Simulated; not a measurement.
BaTiO$_{3}$ (tetragonal-perovskite type, space group P4mm)

```
CELL_PARAMETERS angstrom
      3.98546     0.00000     0.00000
      0.00000     3.98546     0.00000
      0.00000     0.00000     8.40267
ATOMIC_POSITIONS crystal
  Ti 0.50000 0.50000 0.22883
  Ti 0.50000 0.50000 0.72883
  Ba 0.00000 0.00000 0.47022
  Ba 0.00000 0.00000 0.97022
  O  0.50000 0.50000 0.44450
  O  0.50000 0.50000 0.94450
  O  0.50000 0.00000 0.20472
  O  0.50000 0.00000 0.70472
  O  0.00000 0.50000 0.20472
  O  0.00000 0.50000 0.70472
```

The atoms are displaced by Q × the pattern below (from a DFPT mode at Z = (0.0, 0.0, 0.5), largest move 1; Q in Å), at fixed cell. It is one choice among 2 degenerate patterns. (q is in reciprocal vectors of the primitive cell; the cell shown is doubled to hold the pattern.)

```tsv
atom	x	y	z
Ti1	0.000	-0.927	0.000
Ti2	0.000	0.927	0.000
Ba3	0.000	-0.115	0.000
Ba4	0.000	0.115	0.000
O5	0.000	-0.002	0.000
O6	0.000	0.002	0.000
O7	0.000	1.000	0.000
O8	0.000	-1.000	0.000
O9	0.000	0.690	0.000
O10	0.000	-0.690	0.000
```

Level of theory: PBE (plane waves to 420 eV, PAW, scalar-relativistic). k mesh 8×8×4 (Γ-centred), Fermi-Dirac smearing 0.05 eV. Energies are smeared free energies. BaTiO3 is run without spin polarisation. BaTiO3 was relaxed with its symmetry unable to fall. The zero of ΔE is the undisplaced structure.

```json
[
 {"Q (Å)": "-0.1100", "ΔE (meV/cell)": "78.6"},
 {"Q (Å)": "-0.0917", "ΔE (meV/cell)": "withheld"},
 {"Q (Å)": "-0.0733", "ΔE (meV/cell)": "6.5"},
 {"Q (Å)": "-0.0550", "ΔE (meV/cell)": "-2.2"},
 {"Q (Å)": "-0.0367", "ΔE (meV/cell)": "-2.9"},
 {"Q (Å)": "-0.0183", "ΔE (meV/cell)": "-1.0"},
 {"Q (Å)": "0.0000", "ΔE (meV/cell)": "0.0"},
 {"Q (Å)": "0.0183", "ΔE (meV/cell)": "-1.0"},
 {"Q (Å)": "0.0367", "ΔE (meV/cell)": "-2.9"},
 {"Q (Å)": "0.0550", "ΔE (meV/cell)": "-2.2"},
 {"Q (Å)": "0.0733", "ΔE (meV/cell)": "6.5"},
 {"Q (Å)": "0.0917", "ΔE (meV/cell)": "withheld"},
 {"Q (Å)": "0.1100", "ΔE (meV/cell)": "78.6"}
]
```

Q: Fit an even polynomial form (powers 2, 4) to the given rows and predict ΔE at Q = -0.0917.

A: Least squares on the 11 given rows: ΔE = (-3076)·Q² + (791300)·Q⁴, in meV/cell with Q in Å; root-mean-square residual 0.13 meV/cell. At -0.0917 the fit gives 30.1 meV/cell; the calculation gives 30.5 meV/cell, so the interpolation is off by -0.4 (-1.3 %). The quadratic term alone would give -25.9 meV/cell: it is negative, as the undisplaced cell is unstable along this move.

(A displaced cell: forces are minus the slopes of the energy, force constants its curvatures, and phonons follow from these.)
